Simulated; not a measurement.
Polymorphs of NiO, each relaxed with PBE in a plane-wave PAW code:

A: CsCl type (Pm-3m)
a = b = c = 2.613 Å, α = β = γ = 90.00°

| atom | site | symmetry | x | y | z |
|---|---|---|---|---|---|
| Ni | 1a | m-3m | 0.0000 | 0.0000 | 0.0000 |
| O | 1b | m-3m | 0.5000 | 0.5000 | 0.5000 |

B: nearly rock salt (R-3m)
a = b = 2.9715 Å, c = 7.2311 Å, α = β = 90.00°, γ = 120.00°

| atom | site | symmetry | x | y | z |
|---|---|---|---|---|---|
| Ni | 3a | -3m | 0.0000 | 0.0000 | 0.0000 |
| O | 3b | -3m | 0.0000 | 0.0000 | 0.5000 |

**Question.** Order them by energy per atom at 0 K (lowest first) at the level PBE.

**Answer.** B (+0 meV/atom), A (+635 meV/atom)

**Question.** Give each one's gap.

**Answer.** A no gap; B 0.94 eV.

Spin orders computed, not proven ground states: A ferromagnetic; B antiferromagnetic. Constructed cells (a structure type filled with these elements, in neither database checked): A. Not the usual ambient phase: A. All cells were relaxed under the symmetry of their starts (and spin orders); stability against distortions was not tested throughout. No Hubbard U is applied.

Energies hold the estimated change up to a 700 eV cutoff; steps of a few meV lie near the error of the meshes.

Potentials: the earlier of the program's two PAW sets.
